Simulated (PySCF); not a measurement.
A molecule has these computed properties:

| Quantity | Value |
|---|---|
| mean static polarisability (PBE/def2-TZVPD, PySCF; gas phase, geometry PBE0-D3(BJ)/def2-TZVPD) | 147 bohr³ |
| dipole moment (PBE/def2-TZVPD, PySCF; gas phase, geometry PBE0-D3(BJ)/def2-TZVPD) | 3.86 D |
| dipole moment (B3LYP/def2-TZVPD, PySCF; gas phase, geometry PBE0-D3(BJ)/def2-TZVPD) | 4.20 D |
| mean static polarisability (M06-2X/def2-TZVPD, PySCF; gas phase, geometry B3LYP-D3(BJ)/def2-TZVPD) | 110 bohr³ |
| dipole moment (M06-2X/def2-TZVPD, PySCF; gas phase, geometry PBE0-D3(BJ)/def2-TZVPD) | 4.46 D |
| mean static polarisability (B3LYP/def2-TZVPD, PySCF; gas phase, geometry PBE0-D3(BJ)/def2-TZVPD) | 135 bohr³ |
| mean static polarisability (M06-2X/def2-TZVPD, PySCF; gas phase, geometry PBE0-D3(BJ)/def2-TZVPD) | 110 bohr³ |
| dipole moment (M06-2X/def2-TZVPD, PySCF; gas phase, geometry B3LYP-D3(BJ)/def2-TZVPD) | 4.54 D |

Task: Identify it.
(A) C2HCl2 (SMILES Cl[C]=CCl, multiplicity 2)
(B) CaF+ (SMILES [F][Ca+])
(C) CaF2 (SMILES [F][Ca][F])
(D) CaCl (SMILES [Cl][Ca], multiplicity 2)

Result: D, CaCl (SMILES [Cl][Ca], multiplicity 2). The others differ: C2HCl2 (SMILES Cl[C]=CCl, multiplicity 2) has dipole moment 0.67 D (PBE/def2-TZVPD, PySCF; gas phase, geometry B3LYP-D3(BJ)/def2-SVP) and mean static polarisability 57.5 bohr³ (PBE/def2-TZVPD, PySCF; gas phase, geometry B3LYP-D3(BJ)/def2-SVP); CaF2 (SMILES [F][Ca][F]) has mean static polarisability 23.1 bohr³ (B3LYP/def2-TZVPD, PySCF; gas phase, geometry PBE0-D3(BJ)/def2-TZVP) and mean static polarisability 25.7 bohr³ (PBE/def2-TZVPD, PySCF; gas phase, geometry PBE0-D3(BJ)/def2-TZVP); CaF+ (SMILES [F][Ca+]) has mean static polarisability 13.9 bohr³ (PBE/def2-TZVPD, PySCF; gas phase, geometry B3LYP-D3(BJ)/def2-TZVPD) and mean static polarisability 13.0 bohr³ (B3LYP/def2-TZVPD, PySCF; gas phase, geometry B3LYP-D3(BJ)/def2-TZVPD).
